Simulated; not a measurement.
VBiO₄:
```
VBiO4
1.0
   -3.65169     3.65169     3.22076
    3.65169    -3.65169     3.22076
    3.65169     3.65169    -3.22076
V Bi O
2 2 8
Direct
  0.25000   0.75000   0.50000
  0.50000   0.50000   0.00000
  0.00000   0.00000   0.00000
  0.75000   0.25000   0.50000
  0.66910   0.48804   0.81894
  0.23804   0.91910   0.31894
  0.66910   0.85015   0.18106
  0.60015   0.91910   0.68106
  0.08090   0.39985   0.31894
  0.51196   0.33090   0.18106
  0.08090   0.76196   0.68106
  0.14985   0.33090   0.81894
```

Relaxed with r²SCAN.

**Question.** Give charges and volumes of the independent atoms from Bader basins, DFT-r²SCAN with PAW potentials.

**Answer.** 

```tsv
atom	Bader charge (e)	Bader volume (Å³)
V1	+2.25	7.6
Bi3	+2.16	16.2
O5	-1.10	15.5
```

Space group I4_1/amd. The workflow started from a Materials Project entry (that database holds measured and hypothetical structures alike); the Crystallography Open Database files this formula in space group No. 141, but the cells were not matched. It is not the phase usual at ambient conditions (monoclinic scheelite). The r²SCAN relaxation kept the symmetry of its start; its stability against distortions is not shown here. No spin polarisation was allowed. No Hubbard U is applied. Scalar-relativistic: spin–orbit coupling is off unless named, which matters more the heavier the elements.

Potentials: the later of the program's two PAW sets.
